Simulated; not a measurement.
A starting guess for Mg:

```xyz
2
Lattice="3.2093 0.0000 0.0000 -1.6046 2.7793 0.0000 0.0000 0.0000 5.2106" Properties=species:S:1:pos:R:3 pbc="T T T"
Mg     0.0000     1.8529     1.3027
Mg     1.6046     0.9264     3.9080
```

Task: What pressure does plane-wave PAW PBE+D3(BJ) find here?

Result: -2.4 GPa.

Task: Cell and atoms are relaxed under the start's symmetry. What changes?

Result: The volume shrinks by 6.6 % and the energy changes by -13 meV/atom; space group P6_3/mmc. Structure at the end of this first relaxation, on a coarse k-mesh:
```xyz
2
Lattice="3.1525 0.0000 0.0000 -1.5763 2.7302 0.0000 0.0000 0.0000 5.0424" Properties=species:S:1:pos:R:3 pbc="T T T"
Mg     0.0000     1.8201     1.2606
Mg     1.5763     0.9101     3.7818
```

Symmetry was held in the PBE+D3(BJ) relaxation. The pairwise dispersion correction was not fitted to metals.

Potentials: the later of the program's two PAW sets.
